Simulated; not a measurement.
γ-Si3N4 (spinel, high-pressure phase, space group Fd-3m)

```xyz
14
Lattice="0.0000 3.8718 3.8718 3.8718 0.0000 3.8718 3.8718 3.8718 0.0000" Properties=species:S:1:pos:R:3 pbc="T T T"
Si     4.8398     4.8398     4.8398
Si     4.8398     2.9039     2.9039
Si     2.9039     4.8398     2.9039
Si     2.9039     2.9039     4.8398
Si     1.9359     1.9359     1.9359
Si     0.0000     0.0000     0.0000
N      6.7180     6.7180     6.7180
N      6.7180     4.8975     4.8975
N      4.8975     6.7180     4.8975
N      4.8975     4.8975     6.7180
N      2.9616     2.9616     2.9616
N      2.9616     4.7821     4.7821
N      4.7821     2.9616     4.7821
N      4.7821     4.7821     2.9616
```

The slice is a {100} plane (indices of the conventional cell) through the point (0.625, 0.625, 0.625) (fractional), spanned by u = [100] and v = [0 1 -1] in vectors of this cell: u (5.48 Å) and v (5.48 Å, at 90° to u). It covers one period; positions are fractions (u, v).

Level of theory: PBEsol (plane waves to 420 eV, PAW, scalar-relativistic). k mesh 6×6×6. Near the nuclei the fields are pseudised (PAW); where an atom keeps semicore shells as valence, they peak there. This spinel phase is made at high pressure; the ambient phases have space group No. 159 or 176. Si3N4 was relaxed with its symmetry unable to fall.

Around which element is the density of the highest valence band (whole band, smooth part) largest on this plane?

N. Mean over a disc round each atom, of radius 0.45 times the shortest bond: N 0.059, Si 0.008 e/Å³.

Sketch the electron localisation function (ELF) on this plane as a map.


```
|xx=*+=+*=xxx=*+=+*=x|
|.=@@%%%@@=.=@@%%%@@=|
|-*@@@#@@@*-*@@@#@@@*|
|:+@@xxx@@+:+@@xxx@@+|
|.-%%xxx%%-.-%%xxx%%-|
| :#%#x#%#: :#%#x#%#:|
| .+%@@@%+. .+%@@@%+.|
|  -*%%%*-   -*%%%*- |
|  .-+++-.   .-+++-. |
|  .:::::.   .:::::. |
|  .-+++-.   .-+++-. |
|  -*%%%*-   -*%%%*- |
| .+%@@@%+. .+%@@@%+.|
| :#%#x#%#: :#%#x#%#:|
|.-%%xxx%%-.-%%xxx%%-|
|:+@@xxx@@+:+@@xxx@@+|
|-*@@@#@@@*-*@@@#@@@*|
|.=@@%%%@@=.=@@%%%@@=|
|xx=*+=+*=xxx=*+=+*=x|
|xx.::.::.xxx.::.::.x|
```
Scale: ten equal steps from 0.03 (start of ' ') to 0.89 (end of '@'), in the order ' .:-=+*#%@'. Values: electron localisation function (ELF). The map has 20 points along u (one character each, u = 0 at the left) and 20 along v (v = 0 in the bottom row). Points within 0.4 Å of a nucleus are blanked (x), as the pseudised field means little there.
